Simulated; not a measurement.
GaN (rock salt, Fm-3m), PBE in a plane-wave PAW code. The conduction-band minimum lies at X, with 3 equivalent valleys. Second derivatives d²E/dk² of the lowest band at one valley (eV·Å²), along Cartesian directions:

| direction | d²E/dk² |
|---|---|
| [100] | 16.86 |
| [010] | 44.10 |
| [001] | 44.10 |
| [110] | 30.48 |
| [101] | 30.48 |
| [011] | 44.07 |

Task: Find the principal effective masses, the density-of-states mass and the conductivity mass.

Result: Off-diagonal terms follow from H_xy = H[110] − (H_xx + H_yy)/2, and m*/mₑ = 7.620 eV·Å² over each eigenvalue: 0.17, 0.17, 0.45. One valley's DOS mass (m₁m₂m₃)^(1/3) = 0.24, conductivity mass 3/(Σ 1/mᵢ) = 0.22 mₑ.

Task: What effective density of states Nc follows at 300 K for parabolic valleys?

Result: Nc = 2.509e19 × 3 × (0.24)^(3/2) ≈ 8.9e18 cm⁻³.

This is a known high-pressure phase of the composition, computed here at zero pressure and temperature. The PBE relaxation kept the symmetry of its start; its stability against distortions is not shown here. Spin–orbit coupling is left out wherever it is not named.

Potentials: the later of the program's two PAW sets.

Edges and masses are those of Kohn–Sham bands, whose gap is no quasiparticle gap.
